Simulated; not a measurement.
**How settings move the G0W0 gap of Sr₂SO (ordering on rocksalt)**

An ordered 4-atom cell of Sr₂SO on the rocksalt lattice (P4/mmm), relaxed with r2SCAN; one-shot G0W0 without spin-orbit coupling. The calculation is spin-unpolarised, and the structure need not be a phase that has been made.

```cif
data_structure
_symmetry_space_group_name_H-M 'P4/mmm'
_symmetry_Int_Tables_number 123
_cell_length_a 4.0209
_cell_length_b 4.0209
_cell_length_c 5.6919
_cell_angle_alpha 90.000
_cell_angle_beta 90.000
_cell_angle_gamma 90.000
_cell_volume 92.02
loop_
_atom_site_label
_atom_site_type_symbol
_atom_site_symmetry_multiplicity
_atom_site_Wyckoff_symbol
_atom_site_fract_x
_atom_site_fract_y
_atom_site_fract_z
_atom_site_occupancy
O1 O 1 a 0.00000 0.00000 0.00000 1
Sr1 Sr 1 b 0.00000 0.00000 0.50000 1
S1 S 1 d 0.50000 0.50000 0.50000 1
Sr2 Sr 1 c 0.50000 0.50000 0.00000 1
```

Gaps are read over the mesh points alone. G0W0 values are finite-basis, finite-mesh values.

| start | potentials | frequency model | mesh | empty bands | screening cutoff (eV) | Kohn-Sham gap (eV) | G0W0 gap (eV) | rough cost |
| --- | --- | --- | --- | --- | --- | --- | --- | --- |
| PBE | PAW | contour deformation | 4×4×2 | 149 | 80 | 2.19 | 3.22 | 90 core-seconds |
| PBE | PAW | contour deformation | 4×4×2 | 346 | 140 | 2.19 | 3.33 | 6 core-minutes |
| PBE | PAW | contour deformation | 4×4×2 | 635 | 210 | 2.19 | 3.43 | 27 core-minutes |
| HSE06 | PAW | contour deformation | 4×4×2 | 346 | 140 | 3.41 | 3.92 | 15 core-minutes |
| LDA | PAW | contour deformation | 4×4×2 | 346 | 140 | 2.12 | 3.43 | 6 core-minutes |
| r2SCAN | PAW | contour deformation | 4×4×2 | 346 | 140 | 2.61 | 3.55 | 6 core-minutes |
| PBE | PAW | Godby-Needs pole | 4×4×2 | 346 | 140 | 2.19 | 3.31 | 10 core-minutes |
| PBE | PAW | contour deformation | 6×6×4 | 149 | 80 | 2.20 | 3.27 | 12 core-minutes |
| PBE | norm-conserving | contour deformation | 4×4×2 | 346 | 140 | 2.20 | 3.36 | 13 core-minutes |

Over the mesh points the PBE gap of 2.19 eV becomes a quasiparticle gap of 3.43 eV (direct at Γ), a change of +1.24 eV. Renormalisation factors Z lie between 0.69 and 0.81.

Raising bands and cutoff together moves the gap by +0.11 eV (80 to 140 eV), then +0.10 eV (140 to 210 eV); the last step is still large, so the basis limit isn't reached. Starting from HSE06 (3.41 eV against PBE's 2.19 eV) gives 3.92 eV, +0.59 eV from G0W0@PBE at the same screening cutoff. Starting from LDA (2.12 eV against PBE's 2.19 eV) gives 3.43 eV, +0.10 eV from G0W0@PBE at the same screening cutoff. Starting from r2SCAN (2.61 eV against PBE's 2.19 eV) gives 3.55 eV, +0.22 eV from G0W0@PBE at the same screening cutoff. The Godby-Needs plasmon pole differs from contour deformation by -0.02 eV. A 6×6×4 mesh in place of 4×4×2 changes the opening over PBE by +0.04 eV (the gap on the mesh by +0.05 eV). Norm-conserving potentials (wave cutoff 1240 eV against 420 eV) shift the quasiparticle gap by +0.03 eV and the PBE gap by +0.01 eV. r2SCAN runs take a wave cutoff of 500 eV.

Hardware for the timed runs behind this: 2 threads of Intel Xeon at 2.5 GHz (Skylake/Cascade Lake). The hosts were shared with other jobs. The program was a development build.
